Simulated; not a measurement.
**Question.** Name crystals whose computed values (PBEsol in a plane-wave PAW code) fall in these windows: electron conductivity mass (mₑ) 5.0 to 6.0; Θ_D (K) 360 to 490; B₀ by P(V) fit (GPa) 96 to 130.

**Answer.** 

| crystal | electron conductivity mass (mₑ) | Θ_D (K) | B₀ by P(V) fit (GPa) |
|---|---|---|---|
| CoF2, nearly rutile | 5.4 | 417 | 114 |
Others may fit too.

Spin orders computed, not proven ground states: CoF2, nearly rutile antiferromagnetic, with spins alternating along c. This is not the known order of rutile CoF2, where spins are parallel along c and the corner and body-centre Co are antiparallel; the electron mass may differ there. Standing as an ambient phase not checked: CoF2, nearly rutile. The cell was relaxed under the symmetry of its start. No Hubbard U is applied.

Potentials: the later of the program's two PAW sets.
